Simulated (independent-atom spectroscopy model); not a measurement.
Angle-resolved photoemission from 3.2 nm GaP on SiC

Model calculation of the angle-resolved photoelectron peak ratio of a uniform film on a substrate, with effective attenuation lengths from TPP-2M inelastic mean free paths (nominal band gaps) corrected for elastic scattering by the single-scattering albedo, Dirac-Hartree-Slater cross sections, magic-angle geometry in the dipole approximation. Angles are from the surface normal. Film GaP (3.97 g/cm³) on SiC (3.21 g/cm³), photon energy 1486.7 eV, peaks Ga 2p3/2 (film) and C 1s (substrate).

Attenuation lengths: 0.867 nm for the film peak in the film, 2.26 nm for the substrate peak in the film and 2.32 nm in the substrate.

The ratio is R = R∞·[1 − exp(−d/(L_f cos θ))]/exp(−d/(L_s cos θ)), with L_f and L_s the first two lengths and R∞ = 3.954 the ratio of the bulk signals, which holds the third.

```tsv
emission angle (°)	film/substrate ratio
0	15.9
10	16.3
20	17.5
30	20.0
40	24.9
45	29.1
50	35.6
55	46.6
```
